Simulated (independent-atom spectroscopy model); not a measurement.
## RbCd₁₃: electron backscattering and penetration

Material: RbCd₁₃, density 7.651 g/cm³ (from a DFT-relaxed cell). Monte Carlo simulation with 6000 electron tracks, free-atom Dirac elastic cross sections and the Joy-Luo stopping power; no straggling, secondaries or channelling.

Beam tilt 60° from the normal.

| beam (keV) | backscatter coefficient | mean exit energy / beam energy | depth holding 99 % of tracks (nm) | median deposition depth (nm) | radius holding 90 % of exits (nm) |
| --- | --- | --- | --- | --- | --- |
| 5 | 0.56 | 0.78 | 130 | 31 | 77 |
| 10 | 0.56 | 0.80 | 370 | 98 | 220 |
| 30 | 0.59 | 0.82 | 2200 | 580 | 1200 |

Run: 0.98 s of CPU time on 1 thread of Intel(R) Xeon(R) Processor @ 2.60GHz (shared host), peak memory 0.87 GiB.
